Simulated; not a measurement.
The start is a generated trial cell of ZrC in the AFLOW prototype AB_oC8_65_j_g (as in VIr). The cell and all atomic positions are relaxed at zero pressure with PBE (plane waves to 420 eV, PAW, scalar-relativistic). The first steps use a coarse 5×5×8 k-mesh.

Starting cell:
```yaml
crystal:
  lattice:
    - [2.91213, -3.29499, 0.00000]
    - [2.91213, 3.29499, 0.00000]
    - [0.00000, 0.00000, 2.72729]
  atoms:
    - { symbol: Zr, position: [0.78000, 0.22000, 0.50000] }
    - { symbol: Zr, position: [0.22000, 0.78000, 0.50000] }
    - { symbol: C, position: [0.28000, 0.28000, 0.00000] }
    - { symbol: C, position: [0.72000, 0.72000, 0.00000] }
```

Question: How large is the pressure on the unrelaxed cell, and of which sign?

Answer: -7 GPa (negative: the cell is under tension).

Question: Which atoms feel the largest initial force, and how large is it?

Answer: About 1.8 eV/Å, on Zr1, Zr2 (atoms numbered as listed).

Question: Does the structure survive the relaxation? Give the final space group.

Answer: The space group goes from Cmmm (No. 65) to P4/mmm (No. 123), with 2 atoms in the primitive cell.

Question: By how much does the energy per atom fall from start to end?

Answer: 0.24 eV/atom.

Question: How do the shortest distances between atoms change?

Answer: The closest pairs of elements (up to four, under 3.6 Å), start → end: C–Zr 2.57 → 2.54 Å; C–C 2.56 → 2.67 Å; Zr–Zr 2.73 → 2.67 Å.

Question: Is the relaxed structure metallic? Give its gap.

Answer: Zero (metallic).

Final values are on a 15×15×17 k-mesh of the relaxed cell. No spin polarisation in the result.

The run could not lose the symmetry of its start, so the end can be a saddle point.

The relaxed structure here is a generated cell of ZrC: the first start was made by placing the elements on the sites of a structure type, and the end was not matched to a known phase here, so it may be hypothetical. Known forms of ZrC include space group No. 225.
